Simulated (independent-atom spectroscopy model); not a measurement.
## X-ray reflectivity of NbN / SrTiO₃

Calculated: specular X-ray reflectivity by Parratt recursion with Névot-Croce roughness and Henke factors; no beam divergence or background; θ is the grazing angle of incidence, not 2θ. Photon energy 6930.3 eV; layers from the top.

| layer | density (g/cm³) | thickness (nm) | roughness of its top (nm) |
| --- | --- | --- | --- |
| NbN | 8.13 | 28.6 | 0.42 |
| SrTiO₃ | 5.12 | substrate | 0.82 |

| θ (°) | log₁₀ R |
| --- | --- |
| 0.09 | -0.01 |
| 0.13 | -0.02 |
| 0.17 | -0.02 |
| 0.21 | -0.03 |
| 0.25 | -0.04 |
| 0.29 | -0.05 |
| 0.33 | -0.06 |
| 0.37 | -0.08 |
| 0.41 | -0.12 |
| 0.45 | -0.25 |
| 0.49 | -0.81 |
| 0.53 | -0.85 |
| 0.57 | -1.39 |
| 0.61 | -1.39 |
| 0.65 | -1.42 |
| 0.69 | -1.89 |
| 0.73 | -1.94 |
| 0.77 | -1.81 |
| 0.81 | -2.06 |
| 0.85 | -2.44 |
| 0.89 | -2.28 |
| 0.93 | -2.24 |
| 0.97 | -2.51 |
| 1.01 | -2.80 |
| 1.05 | -2.63 |
| 1.09 | -2.60 |
| 1.13 | -2.84 |
| 1.17 | -3.10 |
| 1.21 | -2.97 |
| 1.25 | -2.92 |
| 1.29 | -3.10 |
| 1.33 | -3.36 |
| 1.37 | -3.30 |
| 1.41 | -3.21 |
| 1.45 | -3.33 |
| 1.49 | -3.57 |
| 1.53 | -3.59 |
| 1.57 | -3.50 |
| 1.61 | -3.56 |
| 1.65 | -3.76 |

The reflectivity stays below one half from 0.49° on. Away from its ends the grid shows 6 minima deeper than 0.02 in log₁₀ R, and log₁₀ R is -3.8 at 1.65°.
